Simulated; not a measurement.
HfO2:
```yaml
crystal:
  lattice:
    - [5.09648, 0.00000, 0.00000]
    - [0.00000, 5.17804, 0.00000]
    - [-0.88063, 0.00000, 5.19682]
  atoms:
    - { symbol: Hf, position: [0.27715, 0.45704, 0.70818] }
    - { symbol: Hf, position: [0.72285, 0.54296, 0.29182] }
    - { symbol: Hf, position: [0.72285, 0.95704, 0.79182] }
    - { symbol: Hf, position: [0.27715, 0.04296, 0.20818] }
    - { symbol: O, position: [0.44714, 0.74181, 0.98002] }
    - { symbol: O, position: [0.55286, 0.25819, 0.01998] }
    - { symbol: O, position: [0.55286, 0.24181, 0.51998] }
    - { symbol: O, position: [0.44714, 0.75819, 0.48002] }
    - { symbol: O, position: [0.07128, 0.33744, 0.34077] }
    - { symbol: O, position: [0.92872, 0.66256, 0.65923] }
    - { symbol: O, position: [0.92872, 0.83744, 0.15923] }
    - { symbol: O, position: [0.07128, 0.16256, 0.84077] }
```

Relaxed with PBEsol. Special points in fractions of this cell's reciprocal vectors: Γ (0.000, 0.000, 0.000); Z (0.000, 0.500, 0.000); D (0.000, 0.500, 0.500); B (0.000, 0.000, 0.500); A (-0.500, 0.000, 0.500); E (-0.500, 0.500, 0.500); C2 (-0.500, 0.500, 0.000); Y2 (-0.500, 0.000, 0.000).

List the band energies nearest the valence-band maximum at these points for plane-wave PAW PBEsol.

In eV from the valence-band maximum; about four levels below and three above (degenerate sets whole), none deeper than 8.9 eV; points with the same levels are listed once.

| k | below | above |
|---|---|---|
| Γ | -0.58 -0.50 -0.18 0.00 | 4.44 5.09 5.18 |
| Z | -0.86 -0.86 -0.45 -0.45 | 4.96 4.96 5.56 5.56 |
| D | -0.91 -0.91 -0.63 -0.63 | 4.89 4.89 5.10 5.10 |
| B | -0.88 -0.88 -0.49 -0.49 | 4.69 4.69 5.21 5.21 |
| A | -1.00 -1.00 -0.48 -0.48 | 4.32 4.32 5.47 5.47 |
| E | -1.09 -1.09 -0.73 -0.73 | 4.52 4.52 5.23 5.23 |
| C2 | -0.95 -0.95 -0.63 -0.63 | 4.70 4.70 5.23 5.23 |
| Y2 | -0.73 -0.61 -0.42 -0.10 | 3.97 5.08 5.20 |

Space group P2_1/c. Symmetry was held in the PBEsol relaxation. The run is not spin-polarised. Spin–orbit coupling is left out wherever it is not named.

Potentials: the earlier of the program's two PAW sets. The files were generated under PBE; for other functionals the program regenerates the frozen cores, and for LDA and PBEsol the local potential too.
